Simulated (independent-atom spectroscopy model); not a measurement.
X-ray reflectivity of In / GaN

Model calculation of the specular X-ray reflectivity by Parratt recursion with Névot-Croce roughness and Henke factors; no beam divergence or background; θ is the grazing angle of incidence, not 2θ. Photon energy 6930.3 eV; layers from the top.

```
layer  density (g/cm³)  thickness (nm)  roughness of its top (nm)
   In             7.29            3.73                        0.3
  GaN             6.15       substrate                       0.96
```

(θ (°), log₁₀ R): (0.100, -0.02), (0.150, -0.04), (0.200, -0.05), (0.250, -0.07), (0.300, -0.10), (0.350, -0.14), (0.400, -0.45), (0.450, -0.95), (0.500, -1.21), (0.550, -1.42), (0.600, -1.58), (0.650, -1.73), (0.700, -1.87), (0.750, -2.00), (0.800, -2.13), (0.850, -2.25), (0.900, -2.37), (0.950, -2.49), (1.000, -2.60), (1.050, -2.71), (1.100, -2.82), (1.150, -2.93), (1.200, -3.03), (1.250, -3.13), (1.300, -3.22), (1.350, -3.31), (1.400, -3.39), (1.450, -3.47), (1.500, -3.54), (1.550, -3.60), (1.600, -3.67), (1.650, -3.73), (1.700, -3.78), (1.750, -3.84), (1.800, -3.89), (1.850, -3.95), (1.900, -4.00), (1.950, -4.06), (2.000, -4.11), (2.050, -4.17), (2.100, -4.22), (2.150, -4.28), (2.200, -4.33), (2.250, -4.38), (2.300, -4.44), (2.350, -4.49), (2.400, -4.54), (2.450, -4.59), (2.500, -4.64), (2.550, -4.69), (2.600, -4.74), (2.650, -4.79), (2.700, -4.84), (2.750, -4.89), (2.800, -4.94), (2.850, -4.99), (2.900, -5.03), (2.950, -5.08), (3.000, -5.13), (3.050, -5.17)

The reflectivity stays below one half from 0.4° on. Away from its ends the grid shows no minima deeper than 0.02 in log₁₀ R, and log₁₀ R is -5.2 at 3.05°.
